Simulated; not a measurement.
# Is this Yb₄Mg stable against decomposition?

All numbers below come from DFT PBE, scalar-relativistic, plane waves, PAW. Settings: cutoff 420 eV, Γ-centred meshes spaced at most about 0.3 Å⁻¹, and about 0.25 Å⁻¹ or finer for metals (2π included), Gaussian smearing. No spin polarisation.

Energies over the elements count from the elements' standard structures at the same level, with no fitted energy shifts.

Temperature and zero-point effects are left out. The 4f shell of Yb is treated without a Hubbard U.

The competitors are the elements and 2 reference phases of this chemical system (from databases or known types: Yb19Mg8, YbMg2), relaxed at the same level; other known phases may be missing.

The candidate was reached from: random cell.

Space group P6/mmm (No. 191). a = 5.987 Å, b = 5.987 Å, c = 6.783 Å, α = 90.00°, β = 90.00°, γ = 120.00°
| atom | site | symmetry | x | y | z |
| --- | --- | --- | --- | --- | --- |
| Yb | 2c | -6m2 | 0.3333 | 0.6667 | 0.0000 |
| Yb | 2d | -6m2 | 0.3333 | 0.6667 | 0.5000 |
| Mg | 1b | 6/mmm | 0.0000 | 0.0000 | 0.5000 |

Question: Into what would it decompose?

Answer: Its formation energy is 0.538 eV/atom. The lowest competing mixture at this composition is this:

| phase | space group | source | share of atoms | ΔE_f (eV/atom) |
| --- | --- | --- | --- | --- |
| Yb | - | element | 0.7000 | 0.000 |
| YbMg2 | P6_3/mmc (No. 194) | COD | 0.3000 | -0.105 |

The mixture lies at -0.032 eV/atom, and the candidate lies 0.57 eV/atom above it. The candidate matches no cell in the subsets of the Crystallography Open Database and the Materials Project at hand. A phase this far over the hull is unlikely to be made.
